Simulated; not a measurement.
# PdPt and its competing phases

Theory: DFT PBE, scalar-relativistic, plane waves, PAW. All cells share a 420 eV cutoff and Γ-centred k meshes spaced at most about 0.3 Å⁻¹ (about 0.25 or finer for metals, 2π included). No spin polarisation.

Formation energies are uncorrected and refer to the elements' standard structures at the same level.

These are static total energies at zero pressure. Spin–orbit coupling, which can matter for Pt, is left out.

The competitors are the elements and 2 reference phases of this chemical system (from databases or known types: PdPt, PdPt3), relaxed at the same level; other known phases may be missing.

The candidate was reached from: WC type (P-6m2).

```
CELL_PARAMETERS angstrom
2.76048 0.00000 0.00000
-1.38024 2.39064 0.00000
0.00000 0.00000 4.70347
ATOMIC_POSITIONS crystal
Pd 0.00000 0.00000 0.00000
Pt 0.66667 0.33333 0.50000
```

Question: Where does it stand against these competitors?

Answer: Not the lowest form: another structure of the same formula lies lower. Its formation energy is 0.010 eV/atom. The lowest competing phase at this composition is this:

```csv
phase,space group,source,share of atoms,ΔE_f (eV/atom)
PdPt,R-3m (No. 166),Materials Project,1.0000,-0.034
```

The candidate lies 44 meV/atom above this phase. The candidate matches no cell in the subsets of the Crystallography Open Database and the Materials Project at hand. Such a margin is small enough for a metastable phase. Checks: no imaginary mode at Γ (other wave vectors untested).
